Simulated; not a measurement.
Mg₂Ga₅:
Space group I4/mmm (No. 139); a = b = 8.7069 Å, c = 7.1582 Å, α = β = γ = 90.00°

```tsv
atom	site	symmetry	x	y	z
Mg	8h	m.2m	0.2996	0.2996	0.0000
Ga	16n	.m.	0.0000	0.2976	0.1825
Ga	4e	4mm	0.0000	0.0000	0.2901
```
(The calculation used a cell of 14 atoms; values per cell refer to that cell.)

Relaxed with PBE.

**Question.** Which orbitals make up the states near the Fermi level at the PBE level (PAW)?

**Answer.** Within 0.5 eV of the Fermi level: Ga 4p 75 %, Ga 4s 15 %, Mg 3s 5 %. Projections are on Löwdin-orthogonalised atomic valence shells; empty p or d shells of many metals are not among them.

**Question.** Tabulate the density of states.

**Answer.** States/eV per cell of 14 atoms, in 0.25 eV bins, energy from the Fermi level.

| E (eV) | total | Ga 4p | Ga 4s | Mg 3s |
|---|---|---|---|---|
| -7.85 | 3.33 | 1.29 | 1.89 | 0.13 |
| -7.60 | 3.46 | 1.37 | 1.92 | 0.14 |
| -7.35 | 4.04 | 1.58 | 2.27 | 0.15 |
| -7.10 | 3.34 | 1.25 | 1.98 | 0.08 |
| -6.85 | 2.94 | 1.04 | 1.81 | 0.05 |
| -6.60 | 2.05 | 0.68 | 1.33 | 0.03 |
| -6.35 | 2.44 | 1.04 | 1.29 | 0.09 |
| -6.10 | 4.02 | 1.98 | 1.81 | 0.18 |
| -5.85 | 4.33 | 2.16 | 1.96 | 0.18 |
| -5.60 | 4.08 | 2.01 | 1.88 | 0.14 |
| -5.35 | 3.36 | 1.63 | 1.60 | 0.09 |
| -5.10 | 2.91 | 1.43 | 1.39 | 0.06 |
| -4.85 | 3.03 | 1.46 | 1.49 | 0.05 |
| -4.60 | 2.90 | 1.45 | 1.34 | 0.07 |
| -4.35 | 2.75 | 1.57 | 1.02 | 0.13 |
| -4.10 | 3.35 | 2.08 | 1.03 | 0.20 |
| -3.85 | 4.08 | 2.71 | 1.03 | 0.29 |
| -3.60 | 4.23 | 2.89 | 1.00 | 0.30 |
| -3.35 | 3.89 | 2.75 | 0.78 | 0.31 |
| -3.10 | 4.51 | 3.24 | 0.88 | 0.32 |
| -2.85 | 4.89 | 3.61 | 0.91 | 0.30 |
| -2.60 | 5.05 | 3.78 | 0.90 | 0.28 |
| -2.35 | 5.01 | 3.89 | 0.76 | 0.27 |
| -2.10 | 5.86 | 4.61 | 0.84 | 0.28 |
| -1.85 | 5.29 | 4.28 | 0.68 | 0.20 |
| -1.60 | 6.24 | 5.10 | 0.76 | 0.22 |
| -1.35 | 5.88 | 4.90 | 0.62 | 0.19 |
| -1.10 | 6.58 | 5.57 | 0.63 | 0.19 |
| -0.85 | 4.67 | 3.89 | 0.50 | 0.13 |
| -0.60 | 4.21 | 3.53 | 0.44 | 0.11 |
| -0.35 | 6.12 | 5.11 | 0.62 | 0.19 |
| -0.10 | 3.75 | 2.96 | 0.47 | 0.16 |
| 0.15 | 3.29 | 2.42 | 0.51 | 0.19 |
| 0.40 | 4.65 | 2.75 | 1.14 | 0.44 |
| 0.65 | 4.97 | 2.84 | 1.21 | 0.57 |
| 0.90 | 4.81 | 2.69 | 1.14 | 0.59 |
| 1.15 | 5.04 | 2.68 | 1.25 | 0.66 |
| 1.40 | 6.24 | 3.33 | 1.54 | 0.77 |
| 1.65 | 5.72 | 3.16 | 1.39 | 0.60 |
| 1.90 | 6.08 | 3.53 | 1.25 | 0.62 |
| 2.15 | 6.71 | 3.96 | 1.19 | 0.77 |
| 2.40 | 6.33 | 3.72 | 1.09 | 0.69 |
| 2.65 | 6.55 | 3.86 | 1.03 | 0.74 |
| 2.90 | 6.54 | 3.87 | 0.99 | 0.71 |
| 3.15 | 6.65 | 3.91 | 0.89 | 0.73 |
| 3.40 | 6.76 | 3.99 | 0.84 | 0.68 |
| 3.65 | 6.78 | 3.90 | 0.86 | 0.66 |
| 3.90 | 6.52 | 3.67 | 0.75 | 0.63 |
| 4.15 | 7.10 | 3.99 | 0.82 | 0.65 |
| 4.40 | 6.97 | 3.98 | 0.71 | 0.60 |
| 4.65 | 7.16 | 3.87 | 0.70 | 0.65 |

The first step of the workflow began from a Materials Project structure, measured or hypothetical; the Crystallography Open Database copy checked does not list it. Its standing as an ambient phase is unchecked. Symmetry was held in the PBE relaxation; whether a distortion lowers the energy is not shown. Axis ratios of metals converge slowly with the k-mesh, so a and c are less sure than the volume. Spin–orbit coupling is left out wherever it is not named.

Potentials: the earlier of the program's two PAW sets.
